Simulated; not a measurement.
SiGe in space group R-3m (No. 166; Ge on 3a, Si on 3b) at seven volumes, plane-wave PAW PBEsol, shape and atoms relaxed at each. One row is withheld.

```json
[
 {"V (Å³/atom)": "15.098", "P (GPa)": "9.34"},
 {"V (Å³/atom)": "15.595", "P (GPa)": "5.71"},
 {"V (Å³/atom)": "16.093", "P (GPa)": "?"},
 {"V (Å³/atom)": "16.591", "P (GPa)": "-0.01"},
 {"V (Å³/atom)": "17.089", "P (GPa)": "-2.30"},
 {"V (Å³/atom)": "17.586", "P (GPa)": "-4.21"},
 {"V (Å³/atom)": "18.084", "P (GPa)": "-5.82"}
]
```

**Question.** Fit the shown pressures and predict the withheld one.

**Answer.** P = (3/2)B₀(x^(7/2) − x^(5/2))[1 + (3/4)(B′ − 4)(x − 1)] with x = (V₀/V)^(2/3). Least squares on the six rows gives V₀ = 16.585 Å³/atom, B₀ = 81.2 GPa, B′ = 4.31. At V = 16.093, x = 1.0203 and P = 2.61 GPa. The run itself gave 2.63 GPa.

The start of the workflow was typed in or built on a structure type; neither database checked (COD, Materials Project) lists it. It is a hypothetical ordering of SiGe. Symmetry was held in the PBEsol relaxation. At this level the phase is mechanically unstable. Its formation energy is positive too, so it is neither a stable nor a metastable phase here, and the fit describes a cell held in place by its symmetry.

Potentials: the earlier of the program's two PAW sets. The files were generated under PBE; for other functionals the program regenerates the frozen cores, and for LDA and PBEsol the local potential too.
